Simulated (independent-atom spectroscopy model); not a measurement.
Simulated microprobe data: single-scattering Monte Carlo (8000 tracks, Dirac elastic cross sections, Joy-Luo stopping), k-ratios against notional pure-element standards, absorption on the way out, no fluorescence or Coster-Kronig feeding. H to Be give no line.

Problem. At 10 keV and take-off angle 40° a compound of density 10.292 g/cm³ gives the k-ratios La Lα 0.279, Rh Lα 0.690. It holds only these elements. What is its simplest formula?

Solution. The composition follows by iterating the matrix correction: LaRh₃, with mass fractions La 31.0 %, Rh 69.0 %. The matrix corrections, mass fraction over k-ratio, are La 1.11, Rh 1.00; the escaping fractions of the generated X-rays are La 0.94, Rh 0.91.

Run: 0.28 s of CPU time on 1 thread of Intel(R) Xeon(R) Processor @ 2.60GHz (shared host), peak memory 0.87 GiB. The time includes the standards where they had not yet been cached.
